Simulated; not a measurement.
## Structures of Ti$_{2}$HC: which is lowest?

Plane-wave DFT with scalar-relativistic PAW potentials, cutoff 420 eV, Γ-centred meshes chosen by cell and gap, Gaussian smearing with energies taken to zero width. Every cell was relaxed (cell and atoms) in a run of its own, within the symmetry of its start. Functional: PBE.

Relaxed structures (starts from databases or built by putting these elements on another compound's sites):
A. P4/mmm, 4 atoms in the computed cell, a = 3.684 Å, c = 2.800 Å; sites (symmetry × multiplicity) Ti mmm. × 2, H 4/mmm × 1, C 4/mmm × 1; start: built
B. P6_3/mmc, 8 atoms in the computed cell, a = 3.025 Å, c = 10.225 Å; sites (symmetry × multiplicity) Ti 3m. × 4, H -3m. × 2, C -6m2 × 2; start: built

Question: Rank them by energy. Could pressure change the order?

Answer:
| structure | group | E − E(lowest) (meV/atom) | V (Å³/atom) | gap on mesh (eV) |
| --- | --- | --- | --- | --- |
| B | P6_3/mmc | 0.0 | 10.13 | 0.00 |
| A | P4/mmm | 304 | 9.50 | 0.00 |

B is lowest, 304 meV/atom under A. A is denser by 0.63 Å³/atom, so pressure favours it: ΔE/ΔV, with ΔE in eV and 1 eV/Å³ = 160.2 GPa, gives about 77 GPa for equal enthalpy if both cells were rigid; at such pressures compression changes ΔV much, so this is a scale only. Other structures may lie lower than all of these, and vibrations aren't counted.

Timing: of two timed runs behind this (PBE cell relaxation; inputs of 4 to 8 atoms), the shorter took 65 s of wall time and the longer 2.1 min, on one thread of Arm Neoverse V1. Launch command: `dft run input.yaml --threads 1 --pin off --max-ram 2560MiB --backend cpu --events-out ev --progress --plain --runs-dir out`. The hosts were shared, so the times are rough. The program was a development build.
